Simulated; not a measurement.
**CsCl-type PaPb**

Level of theory: DFT, PBEsol, scalar-relativistic, collinear spin; plane waves to 420 eV with PAW datasets, Γ-centred 8×8×8 mesh, 0.05 eV Gaussian smearing. The datasets are the program's generated set soft_2.

```cif
data_structure
_symmetry_space_group_name_H-M 'Pm-3m'
_symmetry_Int_Tables_number 221
_cell_length_a 3.7465
_cell_length_b 3.7465
_cell_length_c 3.7465
_cell_angle_alpha 90.000
_cell_angle_beta 90.000
_cell_angle_gamma 90.000
_cell_volume 52.59
loop_
_atom_site_label
_atom_site_type_symbol
_atom_site_symmetry_multiplicity
_atom_site_Wyckoff_symbol
_atom_site_fract_x
_atom_site_fract_y
_atom_site_fract_z
_atom_site_occupancy
Pa1 Pa 1 a 0.00000 0.00000 0.00000 1
Pb1 Pb 1 b 0.50000 0.50000 0.50000 1
```

This is a trial structure made by placing the elements on a prototype's sites, so it needn't be the stable form.

Magnetic state: ferromagnetic, site spin moments Pa 0.56; Pb 0.05 μB.

Q: Which orbitals carry the states at the Fermi level, and how many states are there?

A: Within 0.1 eV of it: Pa 5f 56 %, Pa 6d 31 %, Pb 6p 11 % (shares among the projected shells; no valence p shell of Pa is among them). The density of states at the Fermi level is about 4.9 states/eV per cell, averaged over 0.3 eV.

Density of states (tetrahedra, averaged over 0.5 eV; states/eV per cell of 2 atoms; energy in eV from the Fermi level; projections on Löwdin-orthogonalised atomic orbitals, summed over sites):

| E | total | Pa 5f up | Pa 5f down | Pb 6p | Pa 6d up | Pa 6d down |
| --- | --- | --- | --- | --- | --- | --- |
| -7.60 | 0.2 | 0.0 | 0.0 | 0.0 | 0.0 | 0.0 |
| -7.10 | 0.0 | 0.0 | 0.0 | 0.0 | 0.0 | 0.0 |
| -6.60 | 0.0 | 0.0 | 0.0 | 0.0 | 0.0 | 0.0 |
| -6.10 | 0.0 | 0.0 | 0.0 | 0.0 | 0.0 | 0.0 |
| -5.60 | 0.0 | 0.0 | 0.0 | 0.0 | 0.0 | 0.0 |
| -5.10 | 0.0 | 0.0 | 0.0 | 0.0 | 0.0 | 0.0 |
| -4.60 | 0.1 | 0.0 | 0.0 | 0.0 | 0.0 | 0.0 |
| -4.10 | 0.3 | 0.0 | 0.0 | 0.1 | 0.0 | 0.0 |
| -3.60 | 0.8 | 0.0 | 0.0 | 0.3 | 0.2 | 0.1 |
| -3.10 | 1.8 | 0.1 | 0.0 | 0.7 | 0.4 | 0.3 |
| -2.60 | 1.5 | 0.1 | 0.1 | 0.6 | 0.2 | 0.3 |
| -2.10 | 1.0 | 0.1 | 0.1 | 0.4 | 0.2 | 0.2 |
| -1.60 | 1.4 | 0.1 | 0.1 | 0.6 | 0.3 | 0.2 |
| -1.10 | 1.9 | 0.2 | 0.2 | 0.5 | 0.5 | 0.4 |
| -0.60 | 2.0 | 0.5 | 0.2 | 0.4 | 0.6 | 0.3 |
| -0.10 | 4.9 | 1.6 | 0.9 | 0.6 | 0.8 | 0.9 |
| 0.40 | 8.8 | 4.4 | 3.3 | 0.2 | 0.2 | 0.6 |
| 0.90 | 10.5 | 4.6 | 5.2 | 0.2 | 0.2 | 0.2 |
| 1.40 | 4.8 | 1.4 | 2.3 | 0.3 | 0.5 | 0.2 |
| 1.90 | 2.9 | 0.4 | 1.1 | 0.3 | 0.4 | 0.5 |
| 2.40 | 1.4 | 0.1 | 0.2 | 0.2 | 0.4 | 0.3 |
| 2.90 | 2.0 | 0.1 | 0.1 | 0.1 | 0.8 | 0.7 |

No spin–orbit coupling, a notable omission for heavy elements. The run wasn't fully tested for a lower electronic state. Site moments are of spin, integrated over atomic spheres. Only parallel moments were tried, so the real magnetic order may be another.

Time and hardware: the run behind this (2 atoms in its input, 2 SCF iterations) took 7 s on 4 threads (processor not recorded). The program was a development build.
